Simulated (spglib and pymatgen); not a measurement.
# SiS₂: a form to analyse

```
CELL_PARAMETERS angstrom
     -2.87469     4.91045     2.77435
      2.87469    -4.91045     2.77435
      2.87469     4.91045    -2.77435
ATOMIC_POSITIONS crystal
  Si 0.75000 0.75000 0.00000
  Si 0.25000 0.25000 0.00000
  S  0.88475 0.79856 0.68331
  S  0.11525 0.20144 0.31669
  S  0.61525 0.29856 0.91381
  S  0.38475 0.70144 0.08619
```

Question: Compute the reciprocal basis b1, b2, b3 (a_i·b_j = 2π δ_ij).

Answer: rows in 1/Å:
```
0.0000  0.6398  1.1324
1.0928  0.0000  1.1324
1.0928  0.6398  0.0000
```

Zone volume 1.583 Å⁻³.

Question: Reduce the Γ-centred 12×12×12 Monkhorst–Pack mesh by symmetry and time reversal: how many points are left?

Answer: 280 of 1728.

Question: Which high-symmetry points and path would a band plot use?

Answer: One answer among several that fit: the path of Hinuma et al. (seekpath, lattice type oI3): Γ–X, X–F_0, Σ_0–Γ, Γ–Λ_0, G_0–X, Γ–R, R–W, W–S, S–Γ, Γ–T, T–W.

```csv
point,k1,k2,k3
Γ,0.0000,0.0000,0.0000
X,0.5000,-0.5000,0.5000
F_0,0.3357,-0.3357,0.6643
Σ_0,-0.3357,0.3357,0.3357
Λ_0,0.3298,0.3298,-0.3298
G_0,0.6702,-0.3298,0.3298
R,0.0000,0.5000,0.0000
W,0.2500,0.2500,0.2500
S,0.5000,0.0000,0.0000
T,0.0000,0.0000,0.5000
```

Structure: Materials Project mp-1602, relaxed with DFT. (spglib and pymatgen; tolerance 0.01 Å.)
